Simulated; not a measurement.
EuO (rock salt, Fm-3m) under volume change, the unnamed program at the PBE level (PAW), scaled uniformly.

| V (Å³/atom) | E − E(relaxed) (meV/atom) | P (GPa) |
|---|---|---|
| 14.756 | 46.9 | 11.38 |
| 15.242 | 19.4 | 6.90 |
| 15.728 | 4.4 | 3.04 |
| 16.215 | 0.0 | -0.01 |
| 16.701 | 4.1 | -2.63 |
| 17.188 | 15.6 | -4.88 |
| 17.674 | 33.3 | -6.75 |

Task: What does a third-order Birch–Murnaghan fit give for V₀, B₀ and B′?

Result: V₀ = 16.21 Å³/atom, B₀ = 96.1 GPa, B′ = 4.9.

Symmetry was held in the PBE relaxation. The final state is ferromagnetic, chosen from 4 collinear starts compared on coarse meshes (ties went to the first, and starts can fall back to one state), not a proven ground state. Textbook magnetic order: ferromagnetic. Caveat: open 4f shells can settle in a state that is not the lowest. No Hubbard U is applied, and PBE makes EuO a metal here, whereas the real compound is a semiconductor; V₀, B₀ and B′ belong to that metallic state. Spin–orbit coupling is left out wherever it is not named.

Potentials: the later of the program's two PAW sets.
